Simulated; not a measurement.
Values for one crystal, relaxed and computed with LDA (plane waves, PAW); other levels are named.

- Volume per atom = 23.73 Å³
- Electronic character = metallic (no gap)
- Formation energy from the elements (no fitted shifts) = -0.37 eV/atom
- Density of states at the Fermi level = 0.23 states/eV per atom (mean over ±0.08 eV)

### Question
Which compound is it?
A) PtSe2, R3m (Pt on 3a, Se on 3a, Se on 3a)
B) InSb, zinc blende
C) GeSe, rock salt
D) In2Se3, P3m1 (Pearson symbol hP5)

### Answer
D, In2Se3, P3m1 (Pearson symbol hP5)

The start of the workflow was typed in or built on a structure type; neither database checked (COD, Materials Project) lists it. COD files the formula under space group No. 160, 166, 169, 170. Its standing as an ambient phase is unchecked. Symmetry was held in the LDA relaxation; whether a distortion lowers the energy is not shown. The volume moved by -18 % from the start of the relaxation. A crystal of weakly bound layers computed without a dispersion correction: the cell and the soft elastic constants depend strongly on that. The references are the lowest solids computed at this level, not always the standard phases. Spin–orbit coupling is left out wherever it is not named.

Potentials: the earlier of the program's two PAW sets. The files were generated under PBE; for other functionals the program regenerates the frozen cores, and for LDA and PBEsol the local potential too.
